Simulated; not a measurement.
CsCl:
```
CsCl
1.0
    0.00000     3.50312     3.50312
    3.50312     0.00000     3.50312
    3.50312     3.50312     0.00000
Cs Cl
1 1
Direct
  0.00000   0.00000   0.00000
  0.50000   0.50000   0.50000
```

Relaxed with r²SCAN.

### Question
Decompose the optical modes at the zone centre into irreducible representations, and say which are infrared and Raman allowed.

### Answer
Point group m-3m: Γ_opt = T1u. Infrared: T1u. Raman: none.

### Question
Assign frequencies (DFPT, DFT-r²SCAN with PAW potentials; without the LO–TO term).

### Answer
T1u 100 cm⁻¹.

Space group Fm-3m (rock salt). The first step of the workflow began from a Materials Project structure, measured or hypothetical; the Crystallography Open Database files this formula in space group No. 225, but the cells were not matched. It is not the phase usual at ambient conditions (space group No. 221). The cell was relaxed with r²SCAN under the symmetry of its start; whether a distortion lowers the energy is not shown. Scalar-relativistic: spin–orbit coupling is off unless named, which matters more the heavier the elements.

Potentials: the earlier of the program's two PAW sets.
